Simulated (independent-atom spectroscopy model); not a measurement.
Ion backscattering of SrMgFeP₂O₈

Material: SrMgFeP₂O₈, density 3.684 g/cm³ (from a DFT-relaxed cell). Calculated for a thin film: kinematic factor at the mean atomic weight, Rutherford cross section in the laboratory frame with L'Ecuyer screening, area = atoms × cross section. Energy loss, isotope splitting and nuclear resonances are left out, resolution is ideal, and atoms about as light as the ion give no peak.

Input settings:

```yaml
task: "rbs"
elements: ["Sr", "Mg", "Fe", "P", "O"]
counts: [1, 1, 1, 2, 8]
density: 3.684   # g/cm^3
ion: "He"
ion_energy: 2.0   # MeV
scattering_angle: 120   # deg
```

Conditions: 2 MeV ⁴He ions, scattering angle 120°.

```
energy (keV)  assignment  relative intensity  kinematic factor  cross section (b/sr)
         927           O                33.2            0.4635                 0.137
        1214          Mg                 9.7            0.6070                 0.321
        1354           P                30.8            0.6770                 0.508
        1612          Fe                46.8            0.8062                  1.54
        1744          Sr               100.0            0.8718                  3.30
```

Question: How do the shares of the listed intensity compare with the atomic fractions?

Answer: Sr: 45.3 % of the intensity, 7.7 % of the atoms; Fe: 21.2 % of the intensity, 7.7 % of the atoms; O: 15.1 % of the intensity, 61.5 % of the atoms; P: 14.0 % of the intensity, 15.4 % of the atoms; Mg: 4.4 % of the intensity, 7.7 % of the atoms. The Rutherford cross section grows roughly as Z².
